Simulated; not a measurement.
# CsCl-type PaS

Computed with an electronic-structure code (plane waves, PAW, 420 eV cutoff): PBEsol, scalar-relativistic, collinear spin, 10×10×10 k-mesh, Gaussian smearing of 0.05 eV. The datasets are the program's generated set soft_2.

```cif
data_structure
_symmetry_space_group_name_H-M 'P 1'
_symmetry_Int_Tables_number 1
_cell_length_a 3.3496
_cell_length_b 3.3496
_cell_length_c 3.3496
_cell_angle_alpha 90.000
_cell_angle_beta 90.000
_cell_angle_gamma 90.000
_cell_volume 37.58
loop_
_atom_site_label
_atom_site_type_symbol
_atom_site_fract_x
_atom_site_fract_y
_atom_site_fract_z
_atom_site_occupancy
Pa1 Pa 0.00000 0.00000 0.00000 1
S1 S 0.50000 0.50000 0.50000 1
```

This is a trial structure: such lanthanide and actinide compounds mostly take the rock-salt structure.

Magnetic state: non-magnetic, site spin moments none.

The cell above was scaled in volume, its shape and atoms being fixed by the lattice's symmetry. Energies are counted from the cell above.

The cell is relaxed to zero pressure at this level.

```tsv
V (Å³/atom)	ΔE (meV/atom)	P from the stress (GPa)
18.039	14.42	6.43
18.414	3.44	3.04
18.790	0.00	0.01
19.166	3.30	-2.72
19.542	12.65	-5.16
```

Question: Do the energies and the pressures agree? Compare −ΔE/ΔV between neighbouring points (1 meV/Å³ = 0.1602 GPa) with the mean of their pressures.

Answer: 
```csv
interval (Å³/atom),−ΔE/ΔV (GPa),mean P (GPa)
18.04 to 18.41,4.7,4.7
18.41 to 18.79,1.5,1.5
18.79 to 19.17,-1.4,-1.4
19.17 to 19.54,-4.0,-3.9
```
They differ by 0.06 GPa at most.

Question: What do the two routes give for V0, B0 and B0′?

Answer: A third-order Birch–Murnaghan fit of the energies: V0 = 18.79 Å³/atom, B0 = 144 GPa, B0′ = 4.6. A polynomial of P in ln V, with B = −dP/d ln V at P = 0: V0 = 18.79 Å³/atom, B0 = 144 GPa, B0′ = 4.4.

B0·V0 = 143.8 GPa × 18.79 Å³ = 16.86 eV/atom sets the scale: near the minimum ΔE ≈ ½ B0 V0 x², with x = V/V0 − 1, and a pressure of 1.4 GPa squeezes the volume by about 1 %. At the ends of the curve: x = −4.0 % predicts 13.4 meV/atom and the run gives 14.4; x = +4.0 % predicts 13.6 meV/atom and the run gives 12.6. Compression costs more and expansion less than the parabola says, since the crystal stiffens as it shrinks; B0′ measures that.

These numbers lack spin–orbit coupling. The starting moments died out; a magnetic state reached from other starts isn't excluded. The run is a metal.

Run times: 5 of the runs behind this (inputs of 2 atoms) took 2.8 to 5 s of wall time each (median 2.8 s), on 4 threads of Arm Neoverse V1. Launch command: `dft run input.yaml --threads 4 --pin off --max-ram 4096MiB --backend cpu --events-out ev --progress --plain --runs-dir out`. The hosts were shared, so the times are rough. The program was a development build.
